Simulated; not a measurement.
Al₂Cu (space group Fm-3m)

```xyz
3
Lattice="0.0000 2.8634 2.8634 2.8634 0.0000 2.8634 2.8634 2.8634 0.0000" Properties=species:S:1:pos:R:3 pbc="T T T"
Al     1.4317     1.4317     1.4317
Al     4.2951     4.2951     4.2951
Cu     2.8634     2.8634     2.8634
```

E(V) scan at fixed shape, V₀ the volume above. Symmetry pins the atoms to their sites.

The numbers are results of PBEsol (plane waves to 420 eV, PAW, scalar-relativistic), not measurements. k mesh 14×14×14 (Γ-centred), Fermi-Dirac smearing 0.05 eV. The energy includes the smearing's −TS. Stress and pressure are positive under compression. Al2Cu is run without spin polarisation. Al2Cu was relaxed with its symmetry unable to fall. The relaxation of Al2Cu began in I4/mmm and ended in this group. This structure of Al2Cu comes from the Materials Project and wasn't matched to a measured cell, so whether it has been observed is unchecked; the measured ambient cells at hand have space group No. 140. The zero of ΔE is the relaxed starting cell. The last digit holds for this mesh only.

```csv
V (Å³/atom),ΔE (meV/atom)
14.086,61.5
14.477,withheld
14.868,13.9
15.260,3.3
15.651,0.0
16.042,3.1
16.434,11.8
16.825,25.3
17.216,43.1
```

Problem. Fit a third-order Birch-Murnaghan form (E₀, V₀, B₀, B₀′ free) to the given rows and predict ΔE at V = 14.477.

Solution. Least squares on the 8 given rows: ΔE = E₀ + (9V₀B₀/16)·y²·[2 + (B₀′ − 4)y], y = (V₀/V)^(2/3) − 1, with V₀ = 15.648 Å³/atom, B₀ = 104.5 GPa (160.2 GPa = 1 eV/Å³; the term in eV is multiplied by 1000), B₀′ = 4.44, E₀ = 0.01 meV/atom; root-mean-square residual 0.02 meV/atom. At 14.477 the fit gives 32.9 meV/atom; the calculation gives 32.9 meV/atom, the same to the digits shown. For the pressure the fit gives 9.7 GPa against the computed 9.7 GPa.

(A scan under strain: stresses follow from slopes of the energy per volume, elastic moduli from its curvatures.)
